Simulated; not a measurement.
SnS (space group Cmcm)

```
CELL_PARAMETERS angstrom
      4.00355   -11.17664     0.00000
      2.00177     5.58832     0.00000
      0.00000     0.00000     4.00001
ATOMIC_POSITIONS crystal
  Sn 0.43881 0.12239 0.75000
  Sn 0.93881 0.12239 0.75000
  Sn 0.06119 0.87761 0.25000
  Sn 0.56119 0.87761 0.25000
  S  0.32360 0.35280 0.75000
  S  0.82360 0.35280 0.75000
  S  0.17640 0.64720 0.25000
  S  0.67640 0.64720 0.25000
```

The atoms are displaced by Q × the pattern below (from a DFPT mode at S = (0.5, 0.0, 0.0), largest move 1; Q in Å), at fixed cell. (q is in reciprocal vectors of the primitive cell; the cell shown is doubled to hold the pattern.)

```json
[
 {"atom": "Sn1", "x": "-0.560", "y": "0.829", "z": "0.000"},
 {"atom": "Sn2", "x": "0.560", "y": "-0.829", "z": "0.000"},
 {"atom": "Sn3", "x": "-0.560", "y": "0.829", "z": "0.000"},
 {"atom": "Sn4", "x": "0.560", "y": "-0.829", "z": "0.000"},
 {"atom": "S5", "x": "-0.098", "y": "0.704", "z": "0.000"},
 {"atom": "S6", "x": "0.098", "y": "-0.704", "z": "0.000"},
 {"atom": "S7", "x": "-0.098", "y": "0.704", "z": "0.000"},
 {"atom": "S8", "x": "0.098", "y": "-0.704", "z": "0.000"}
]
```

All values below come from LDA (plane waves to 420 eV, PAW, scalar-relativistic). k mesh 5×9×8 (Γ-centred), Fermi-Dirac smearing 0.05 eV. The energy includes the smearing's −TS. With partly filled bands, energies and forces of such displacements shift with the k mesh and the smearing. At this level the bands of SnS touch or barely overlap. SnS was relaxed with its symmetry unable to fall. This is one of several known forms of SnS; the measured ambient cells at hand have space group No. 62. The zero of ΔE is the undisplaced structure. The last digit holds for this mesh only.

```csv
Q (Å),ΔE (meV/cell)
-0.180,217.1
-0.150,150.6
-0.120,96.2
-0.090,54.1
-0.060,withheld
-0.030,6.0
0.000,0.0
0.030,6.0
0.060,withheld
0.090,54.1
0.120,96.2
0.150,150.6
0.180,217.1
```

Problem. Fit an even polynomial form (powers 2, 4) to the given rows and predict ΔE at Q = 0.060.

Solution. Least squares on the 11 given rows: ΔE = (6670)·Q² + (963.3)·Q⁴, in meV/cell with Q in Å; root-mean-square residual 0.03 meV/cell. At 0.060 the fit gives 24.0 meV/cell; the calculation gives 24.0 meV/cell, the same to the digits shown. The quadratic term alone would give 24.0 meV/cell.

(For displaced atoms, the force is minus the slope of the energy, and its curvature is a force constant, which sets phonon frequencies.)
